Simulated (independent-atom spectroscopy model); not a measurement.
Electron backscattering and penetration of CeO₂

Material: CeO₂, density 7.22 g/cm³ (nominal value). Monte Carlo simulation with 6000 electron tracks, free-atom Dirac elastic cross sections and the Joy-Luo stopping power; no straggling, secondaries or channelling.

Beam tilt 0° from the normal.

```tsv
beam (keV)	backscatter coefficient	mean exit energy / beam energy	depth holding 99 % of tracks (nm)	median deposition depth (nm)	radius holding 90 % of exits (nm)
2	0.33	0.70	41	12	19
25	0.37	0.72	1900	560	1000
50	0.38	0.73	5900	1700	3300
```

Run: 2.7 s of CPU time on 1 thread of Intel(R) Xeon(R) Processor @ 2.60GHz (shared host), peak memory 0.87 GiB.
